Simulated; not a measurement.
According to plane-wave PAW PBEsol, MgGa2O4 in the spinel structure (Fd-3m) relaxes to a = 8.360 Å. Ga has 6 nearest neighbours from 2.00 Å (octahedral); Mg has 4 nearest neighbours from 1.97 Å (tetrahedral). Against the elements it lies at -2.17 eV/atom, with no fitted shifts.

The Kohn–Sham gap is 3.28 eV (smallest direct gap 3.28 eV). The valence maximum lies on the Γ–X line, 2 % of the way from Γ and the conduction minimum at Γ. The screened hybrid HSE06 puts the gap at 5.07 eV. Gap from PBEsol with spin–orbit coupling: 3.28 eV. Electrons at the band edge weigh 0.28 mₑ (isotropic).

The bulk modulus is 1750 kbar. The relaxed-ion elastic constants in GPa are C11 = 235, C12 = 145, C44 = 112. The elastic constants imply a Debye temperature near 590 K. Perturbation theory gives ε∞ = 3.74. Letting the ions move raises it to ε0 = 10.2. Born charges are Ga +2.97, Mg +2.14, O -2.02 e. Without the LO–TO term the highest mode at Γ lies at 679 cm⁻¹.

The PBEsol relaxation kept the symmetry of its start. The references are the lowest solids computed at this level, not always the standard phases (solids in place of the gases). Scalar-relativistic: spin–orbit coupling is off unless named, which matters more the heavier the elements.

Potentials: the later of the program's two PAW sets.
